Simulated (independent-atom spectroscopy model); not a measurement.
**X-ray reflectivity of Sn / Si**

Calculated: specular X-ray reflectivity by Parratt recursion with Névot-Croce roughness and Henke factors; no beam divergence or background; θ is the grazing angle of incidence, not 2θ. Photon energy 6930.3 eV; layers from the top.

```
layer  density (g/cm³)  thickness (nm)  roughness of its top (nm)
   Sn             7.14            4.12                       0.37
   Si             2.33       substrate                       0.39
```

```tsv
θ (°)	log₁₀ R
0.1	-0.03
0.15	-0.05
0.2	-0.08
0.25	-0.15
0.3	-0.46
0.35	-0.64
0.4	-0.79
0.45	-0.93
0.5	-1.06
0.55	-1.19
0.6	-1.32
0.65	-1.45
0.7	-1.59
0.75	-1.73
0.8	-1.87
0.85	-2.03
0.9	-2.19
0.95	-2.36
1	-2.55
1.05	-2.75
1.1	-2.97
1.15	-3.22
1.2	-3.50
1.25	-3.79
1.3	-4.03
1.35	-4.11
1.4	-4.02
1.45	-3.90
1.5	-3.79
1.55	-3.71
1.6	-3.66
1.65	-3.64
1.7	-3.63
1.75	-3.64
1.8	-3.66
1.85	-3.70
1.9	-3.75
1.95	-3.82
2	-3.89
2.05	-3.98
2.1	-4.08
2.15	-4.20
2.2	-4.34
2.25	-4.49
2.3	-4.67
2.35	-4.87
2.4	-5.09
2.45	-5.33
2.5	-5.54
2.55	-5.63
2.6	-5.58
2.65	-5.46
2.7	-5.34
2.75	-5.25
2.8	-5.18
2.85	-5.14
2.9	-5.11
2.95	-5.11
3	-5.11
3.05	-5.14
```

The reflectivity stays below one half from 0.3° on. Away from its ends the grid shows 2 minima deeper than 0.02 in log₁₀ R, and log₁₀ R is -5.1 at 3.05°.
